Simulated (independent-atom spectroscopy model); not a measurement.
Mixture-rule values, computed from tabulated elemental coefficients (Elam et al. 2002): photoabsorption, coherent and incoherent scattering.

Q: What fraction of a narrow beam of 200 keV photons passes 11 mm of BrNO (density 2.741 g/cm³)?

A: The formula mass is 109.9 g/mol (xraylib weights).

```tsv
element	atoms	mass fraction	μ/ρ (cm²/g)	product
Br	1	0.7270	0.1838	0.1337
N	1	0.1274	0.1233	0.01571
O	1	0.1455	0.1237	0.01800
```

The sum is μ/ρ = 0.1674 cm²/g, so μ = 0.4588 cm⁻¹ and the transmission is exp(−μt) = 0.604.
